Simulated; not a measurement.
Ba₂NaReO₆:
```
CELL_PARAMETERS angstrom
      0.00000     4.12322     4.12322
      4.12322     0.00000     4.12322
      4.12322     4.12322     0.00000
ATOMIC_POSITIONS crystal
  Na 0.00000 0.00000 0.00000
  Ba 0.75000 0.75000 0.75000
  Ba 0.25000 0.25000 0.25000
  Re 0.50000 0.50000 0.50000
  O  0.72741 0.72741 0.27259
  O  0.27259 0.27259 0.72741
  O  0.27259 0.72741 0.72741
  O  0.72741 0.27259 0.27259
  O  0.72741 0.27259 0.72741
  O  0.27259 0.72741 0.27259
```

Relaxed with PBEsol.

Give charges and volumes of the independent atoms from Bader basins, PBEsol in a plane-wave PAW code.



```tsv
atom	Bader charge (e)	Bader volume (Å³)
Na1	+0.85	7.0
Ba2	+1.58	22.5
Re4	+2.93	8.6
O5	-1.16	13.3
```

Space group Fm-3m. The first step of the workflow began from a Materials Project structure, measured or hypothetical; the Crystallography Open Database files this formula in space group No. 225, but the cells were not matched. Whether it is the stable phase at ambient conditions was not checked. The cell was relaxed with PBEsol under the symmetry of its start; its stability against distortions is not shown here. The run is not spin-polarised. Scalar-relativistic: spin–orbit coupling is off unless named, which matters more the heavier the elements.

Potentials: the later of the program's two PAW sets.
